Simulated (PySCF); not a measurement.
Data sheet of C4H8S2 (SMILES C1CSCSC1)

**Molecular properties.** Dipole moment: 2.09 D (PBE/def2-TZVP, PySCF) [1]. Dipole moment: 2.18 D (PBE0/def2-TZVP, PySCF) [1]. Highest occupied level: -5.08 eV (PBE/def2-TZVP, PySCF) [1]. Highest occupied level: -6.27 eV (PBE0/def2-TZVP, PySCF) [1]. Mean static polarisability: 85.8 bohr³ (PBE/def2-TZVP, PySCF) [1]. Mean static polarisability: 83.2 bohr³ (PBE0/def2-TZVP, PySCF) [1]. Orbital gap: 4.39 eV (PBE/def2-TZVP, PySCF) [1]. Orbital gap: 6.56 eV (PBE0/def2-TZVP, PySCF) [1].

[1] gas phase, geometry PBE-D3(BJ)/def2-SVP.

Each value carries the errors of the level beside it; levels differ from row to row.
